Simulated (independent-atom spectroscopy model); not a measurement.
## ZrGeIr: ion backscattering

Material: ZrGeIr, density 11.732 g/cm³ (from a DFT-relaxed cell). Calculated for a thin film: kinematic factor at the mean atomic weight, Rutherford cross section in the laboratory frame with L'Ecuyer screening, area = atoms × cross section. Energy loss, isotope splitting and nuclear resonances are left out, resolution is ideal, and atoms about as light as the ion give no peak.

Conditions: 2 MeV ⁴He ions, scattering angle 170°.

```
energy (keV)  assignment  relative intensity  kinematic factor  cross section (b/sr)
        1607          Ge                17.4            0.8033                  1.33
        1680          Zr                27.2            0.8401                  2.08
        1841          Ir               100.0            0.9207                  7.67
```

Q: How do the shares of the listed intensity compare with the atomic fractions?

A: Ir: 69.2 % of the intensity, 33.3 % of the atoms; Zr: 18.8 % of the intensity, 33.3 % of the atoms; Ge: 12.0 % of the intensity, 33.3 % of the atoms. The Rutherford cross section grows roughly as Z².
